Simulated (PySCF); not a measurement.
**H7GeNSi2 (SMILES [NH]1[SiH2][SiH2][GeH2]1): values from several kinds of calculation**

```json
[
 {"quantity": "dipole moment", "value": "0.65 D", "level": "PBE/def2-TZVP, PySCF", "conditions": "[1]"},
 {"quantity": "dipole moment", "value": "0.55 D", "level": "ωB97X/def2-TZVP, PySCF", "conditions": "[1]"},
 {"quantity": "highest occupied level", "value": "-5.89 eV", "level": "PBE/def2-TZVP, PySCF", "conditions": "[1]"},
 {"quantity": "highest occupied level", "value": "-9.52 eV", "level": "ωB97X/def2-TZVP, PySCF", "conditions": "[1]"},
 {"quantity": "mean static polarisability", "value": "96.3 bohr³", "level": "PBE/def2-TZVP, PySCF", "conditions": "[1]"},
 {"quantity": "mean static polarisability", "value": "91.9 bohr³", "level": "ωB97X/def2-TZVP, PySCF", "conditions": "[1]"},
 {"quantity": "orbital gap", "value": "4.50 eV", "level": "PBE/def2-TZVP, PySCF", "conditions": "[1]"},
 {"quantity": "orbital gap", "value": "10.86 eV", "level": "ωB97X/def2-TZVP, PySCF", "conditions": "[1]"}
]
```

[1] gas phase, geometry ωB97X-D3(BJ)/def2-SVP.

Each value carries the errors of the level beside it; levels differ from row to row.
